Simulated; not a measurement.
A run. Input:

Input:
```yaml
crystal:
  lattice:
    - [4.5934298387, 0.0, 0.0]
    - [0.0, 2.7260359085, 0.0]
    - [0.0, 0.0, 5.2104392687]
  atoms:
    - { symbol: W, position: [0.25, 0.0, 0.8679520213] }
    - { symbol: W, position: [0.75, 0.0, 0.1320479787] }
    - { symbol: Ag, position: [0.25, 0.5, 0.3626999215] }
    - { symbol: Ag, position: [0.75, 0.5, 0.6373000785] }
kpoints:
  mp_grid: { grid: [9, 15, 8] }
hamiltonian:
  xc: r2scan
  pseudopotentials: { kind: paw }
scf:
  occupations: { method: gaussian, width: 0.1 }
relax:
  f_tol: 0.002
  max_steps: 60
  cell: { stress_tol: 0.015 }
output: { eigenvalues: true }
```

Output (shortened):

```
Pseudopotential: W, paw, valence charge 14
Pseudopotential: Ag, paw, valence charge 19
Functional definition: r2SCAN
Crystal: 4 atoms, lattice volume = 65.244 Å³
Basis set: ecut = 500 eV, 1667 PW (Γ), exchange–correlation on 144×80×160 points (64 copies of the dense FFT grid, shifted against one another)
Bands: 40, of which v1, the nominal top of the filled ones, is band 33 counted from 1 (32 counted from 0)
Symmetry: 8 space group operations
Space group: Pmma (ITA 51), of the structure as read, at distance tolerance 4.0e-5 Å
k-points: 200 of 1080
SCF 1 converged in 7 iterations: F = -35999.575395 eV  dr2 = 2.31e-8
relax step   1: F+E_penalty+E_count = -35999.57539544 eV  Δ(F+E_penalty+E_count) = +0.000e0 eV  max|allowed force component| = 8.953e-2 eV/Å  Δτ_max = 0.0000 Å  P = -0.091 GPa  Ω = 65.244 Å³  (7 SCF iters, dr2 threshold 1.00e-7 eV, accepted)
Crystal: 4 atoms, lattice volume = 65.373 Å³
SCF 2 converged in 6 iterations: F = -35999.575215 eV  dr2 = 2.14e-7
relax step   2: F+E_penalty+E_count = -35999.57521523 eV  Δ(F+E_penalty+E_count) = +1.802e-4 eV  max|allowed force component| = 1.610e-1 eV/Å  Δτ_max = 0.0203 Å  P = +0.045 GPa  Ω = 65.373 Å³  energy of the carried Pulay correction = -8.396e-5 eV  (6 SCF …
Crystal: 4 atoms, lattice volume = 65.264 Å³
SCF 3 converged in 11 iterations: F = -35999.576840 eV  dr2 = 6.88e-13
relax step   3: F+E_penalty+E_count = -35999.57684003 eV  Δ(F+E_penalty+E_count) = -1.445e-3 eV  max|allowed force component| = 1.602e-2 eV/Å  Δτ_max = 0.0074 Å  P = +0.045 GPa  Ω = 65.264 Å³  energy of the carried Pulay correction = -1.253e-5 eV  (11 SCF iters, accepted)
Crystal: 4 atoms, lattice volume = 65.323 Å³
SCF 4 converged in 6 iterations: F = -35999.576933 eV  dr2 = 3.03e-9
relax step   4: F+E_penalty+E_count = -35999.57693328 eV  Δ(F+E_penalty+E_count) = -9.325e-5 eV  max|allowed force component| = 2.645e-3 eV/Å  Δτ_max = 0.0027 Å  P = -0.063 GPa  Ω = 65.323 Å³  energy of the carried Pulay correction = -5.133e-5 eV  (6 SCF …
Crystal: 4 atoms, lattice volume = 65.301 Å³
SCF 5 converged in 5 iterations: F = -35999.576954 eV  dr2 = 2.58e-9
relax step   5: F+E_penalty+E_count = -35999.57695356 eV  Δ(F+E_penalty+E_count) = -2.027e-5 eV  max|allowed force component| = 2.274e-4 eV/Å  Δτ_max = 0.0002 Å  P = +0.001 GPa  Ω = 65.301 Å³  energy of the carried Pulay correction = -3.686e-5 eV  (5 SCF …
Crystal: 4 atoms, lattice volume = 65.301 Å³
SCF 6 converged in 6 iterations: F = -35999.576999 eV  dr2 = 9.24e-13
relax step   6: F+E_penalty+E_count = -35999.57699868 eV  Δ(F+E_penalty+E_count) = -4.512e-5 eV  max|allowed force component| = 2.450e-4 eV/Å  Δτ_max = 0.0000 Å  P = +0.001 GPa  Ω = 65.301 Å³  stress off target by 5.65e-3 GPa  SCF on the basis re-selected at …
SCF converged after 6 iterations
Stability not checked: this state was not tested for a lower state beside it, because too few of the mixer's solves of this state at the end of the SCF gave a …
Free energy (F): -35999.576999 eV
Harris-Foulkes:  -35999.576999 eV  (|F-HF|=7.28e-12)
Internal energy: -35999.563479 eV  (E = F + TS)
E sigma→0 (E₀):  -35999.570239 eV
Entropy (-TS):   -0.013520 eV (-3.380 meV/atom)
Fermi energy:    20.029993 eV
--- Per-component energies (eV) ---
  E_band       = -676.737033
  E_kinetic    = 1953.339907
  E_local      = -5754.114169  (includes V_loc(G=0)·N_el)
  E_nonlocal   = 163.424502
  E_hartree    = 2527.472138
  E_xc         = -854.727166
  E_vxc        = -1046.241239  (∫ρ·V_xc dr)
  E_paw        = -25026.579837  (= ΣΔE_a)
  E_vpaw       = -1113.307966  (= ΣTr[D̂ρ^β])
  E_aug_tail   = 0.000008  (compensation charges beyond the density's cutoff)
  E_vtau       = 65.217666  (kinetic-family band-sum trace: ∫τ·v_τ [+ j·A + Jᵃ·Aᵃ] dr)
  E_ewald      = -9006.184343
  E_core_change = -2.194519  (= ΣΔE_core)
  E_smearing   = -0.013520  (= −TS)
  E_closure    = 0.000000  (closes the sum)
  Σ components = -35999.576999   (vs F -35999.576999, Δ=0.00e0)
--- Forces (eV/Å), atoms counted from 1 ---
  atom   1  W      0.00000000     0.00000000    -0.00007708
  atom   2  W      0.00000000     0.00000000     0.00007708
  atom   3  Ag     0.00000000     0.00000000     0.00024500
  atom   4  Ag     0.00000000     0.00000000    -0.00024500
  max |Σ_I F_I| component: 0.00e0 eV/Å
--- Stress (GPa, compression-positive) ---
       -0.002068       0.000000       0.000000
        0.000000       0.000503       0.000000
        0.000000       0.000000       0.005645
  P = ⅓ Tr σ = 0.0014 GPa (0.014 kbar)
--- Band table (eV; the first three rows and the last of 200) ---
  k-point 0: bands = ["-75.2068", "-75.1914", "-55.7952", "-55.7068", "-37.8529", "-37.8136", "-37.7749", "-37.7204", "-37.6915", "-37.6759", "-19.7394", "-19.5299", "-19.3229", "-18.9099", "-18.9027", "-18.8052", "10.8341", "12.9352", "12.9987", "13.5508", …
  k-point 1: bands = ["-75.2068", "-75.1913", "-55.7953", "-55.7068", "-37.8529", "-37.8135", "-37.7748", "-37.7204", "-37.6915", "-37.6759", "-19.7394", "-19.5300", "-19.3239", "-18.9099", "-18.9027", "-18.8052", "10.9541", "12.9972", "13.0274", "13.5437", …
  k-point 2: bands = ["-75.2068", "-75.1913", "-55.7953", "-55.7068", "-37.8528", "-37.8134", "-37.7745", "-37.7204", "-37.6915", "-37.6759", "-19.7394", "-19.5304", "-19.3263", "-18.9100", "-18.9028", "-18.8052", "11.3023", "13.0571", "13.1878", "13.5168", …
  k-point 199: bands = ["-75.1862", "-75.1835", "-55.6871", "-55.6721", "-37.8615", "-37.8580", "-37.8228", "-37.8159", "-37.7324", "-37.7233", "-19.8609", "-19.8346", "-19.5609", "-19.5247", "-19.0189", "-18.9496", "12.8622", "13.0094", "13.5881", "13.8548", …
--- Relaxed structure (5 steps of the walk, 4 accepted, 1 SCFs on fresh bases) ---
  F+E_penalty+E_count = -35999.57699868 eV   max|allowed force component| = 2.450e-4 eV/Å   (the final SCF, on the basis selected at the relaxed cell)
  cell:  # Å, volume = 65.3008 Å³
    - [4.600448234971085, 0.0, 0.0]
    - [0.0, 2.7163391518663365, 0.0]
    - [0.0, 0.0, 5.225577117966792]
  atoms:
    - { symbol: W, position: [0.24999999999999997, 0.0, 0.8698560736713884] }
    - { symbol: W, position: [0.7499999999999999, 0.0, 0.13014392632861183] }
    - { symbol: Ag, position: [0.24999999999999997, 0.49999999999999994, 0.3640561696780177] }
    - { symbol: Ag, position: [0.7499999999999999, 0.49999999999999994, 0.6359438303219825] }
```

Cost: very roughly 5 core-minutes on shared cores.

The start of the workflow was typed in or built on a structure type; neither database checked (COD, Materials Project) lists it. Its standing as an ambient phase is unchecked. The cell was relaxed with r²SCAN under the symmetry of its start; its stability against distortions is not shown here. No spin polarisation was allowed. Its formation energy is positive at this level, so the cell may be metastable or incomplete. Spin–orbit coupling is left out wherever it is not named.

Potentials: the later of the program's two PAW sets.

The program is a plane-wave DFT code.
